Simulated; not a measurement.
A distorted cell of HgI$_{2}$ (space group P4_2/nmc):

```yaml
crystal:
  lattice:
    - [4.41365, 0.00000, 0.00000]
    - [0.00000, 4.41365, 0.00000]
    - [0.00000, 0.00000, 12.34450]
  atoms:
    - { symbol: Hg, position: [0.00000, 0.00000, 0.50000] }
    - { symbol: Hg, position: [0.50000, 0.50000, 0.00000] }
    - { symbol: I, position: [0.50000, 0.00000, 0.14420] }
    - { symbol: I, position: [0.50000, 0.00000, 0.66235] }
    - { symbol: I, position: [0.00000, 0.50000, 0.35580] }
    - { symbol: I, position: [0.00000, 0.50000, 0.85580] }
```

The numbers are results of PBE-D3(BJ) (plane waves to 420 eV, PAW, scalar-relativistic), not measurements. k mesh 6×6×3 (Γ-centred), Fermi-Dirac smearing 0.05 eV. E stands for the smeared free energy. Stress and pressure are positive under compression. HgI2 was relaxed with its symmetry unable to fall. Spin-orbit coupling is left out, though Hg and I are heavy.

Q: Predict the force on every atom, in eV/Å.

A: 
| atom | Fx | Fy | Fz |
|---|---|---|---|
| Hg1 | 0.000 | 0.000 | 0.600 |
| Hg2 | 0.000 | 0.000 | -0.069 |
| I3 | 0.000 | 0.000 | 0.042 |
| I4 | 0.000 | 0.000 | -0.818 |
| I5 | 0.000 | 0.000 | 0.120 |
| I6 | 0.000 | 0.000 | 0.125 |

Q: Give the stress tensor in GPa and the pressure.

A: 
```
  -0.82     0.00     0.00
   0.00     0.07     0.00
   0.00     0.00    -0.94
```
The pressure, a third of the trace, is -0.56 GPa.

Q: In it atom 4 sits (0.000, 0.000, 0.224) Å away from its relaxed site. What is its energy relative to the relaxed cell?

A: 96.5 meV/cell.

(A displaced cell: forces are minus the slopes of the energy, force constants its curvatures, and phonons follow from these.)
